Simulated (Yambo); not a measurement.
Yambo run on Ga3AlN4 (space group Pm, No. 6). The wavefunctions are norm-conserving PBE (stringent potentials; Quantum ESPRESSO, 114 Ry, no spin-orbit coupling) ones on a 2×4×2 mesh (43 occupied bands); a = 5.143 Å, b = 3.166 Å, c = 5.480 Å, α = γ = 90.00°, β = 90.04°.

Yambo input:

```
rim_cut
gw0
dyson
el_el_corr
HF_and_locXC
cohsex
em1s
RandQpts= 1000000
RandGvec= 1 Ry
EXXRLvcs= 114 Ry
VXCRLvcs= 456 Ry
Chimod= "HARTREE"
% BndsRnXs
 13 | 316 |
%
NGsBlkXs= 12 Ry
% LongDrXs
 1.0 | 1.0 | 1.0 |
%
ExtendOut
% QPkrange
 1 | 1 | 43 | 44 |
%
```

k points by index: 1 = Γ.

Table of the .qp output:

```
#    K-point    Band    Eo [eV]    E [eV]    E-Eo [eV]    Vxc [eV]    Vnlxc [eV]    Sc|Eo [eV]    Re(Z)    Im(Z)
#
    1    43    0.000000    -3.215479    -3.215479    -18.76453    -22.27162    0.291609    1.000000    0.000000
    1    44    2.445337    1.461869    -0.983468    -13.95280    -9.585278    -5.350989    1.000000    0.000000
```
(The two width columns are left out.) Convergence of these settings isn't established.

Geometry relaxed with PBEsol.

The structure is a Materials Project entry; no match was found in the copy of COD used, and its stability was not checked.
